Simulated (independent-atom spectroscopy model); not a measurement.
Calculated thin-foil intensities (RBEB ionisation, xraylib yields and rates) for an ideal detector. Only a fixed set of main lines is modelled (Kα, Kβ; from Sc Lℓ, Lη, Lα, Lβ1-4,6,15, Lγ1-3; from Gd Mα and Mβ, which are rough), and Siegbahn partners within 80 eV are merged at their weighted mean. Lines under 0.5 % are left out. Conditions: 200 keV beam, spectrum up to 10 keV.

Question: Every element of the compound shows at least one peak. Which elements are present, and in what ratio?

| energy (keV) | relative intensity |
| --- | --- |
| 0.277 | 8.2 |
| 1.037 | 3.1 |
| 1.068 | 1.2 |
| 1.188 | 63.4 |
| 1.219 | 26.8 |
| 1.291 | 3.5 |
| 4.993 | 4.1 |
| 5.589 | 1.1 |
| 5.633 | 100.0 |
| 6.196 | 6.6 |
| 6.206 | 44.3 |
| 6.317 | 9.7 |
| 6.370 | 0.94 |
| 6.587 | 16.7 |
| 7.183 | 7.6 |
| 7.482 | 3.9 |
| 9.876 | 53.2 |

In this model the signal per atom, relative to the largest, is 0.387 for the peak at 0.277, 1.00 for the peak at 1.188, 0.947 for the peak at 5.633.

Answer: Sm₅Ge₃C. Assignments: 0.277 C Kα1,2, 1.037 Ge Lℓ, 1.068 Ge Lη, 1.188 Ge Lα1,2, 1.219 Ge Lβ1, 1.291 Ge Lβ3,4, 4.993 Sm Lℓ, 5.589 Sm Lη, 5.633 Sm Lα1,2, 6.196 Sm Lβ4, 6.206 Sm Lβ1, 6.317 Sm Lβ3, 6.370 Sm Lβ6, 6.587 Sm Lβ2,15, 7.183 Sm Lγ1, 7.482 Sm Lγ2,3, 9.876 Ge Kα1,2. Intensity over signal per atom gives C 8.2/0.387 ≈ 21, Ge 63.4/1.00 ≈ 63, Sm 100.0/0.947 ≈ 110, in the ratio 1 : 3 : 5.
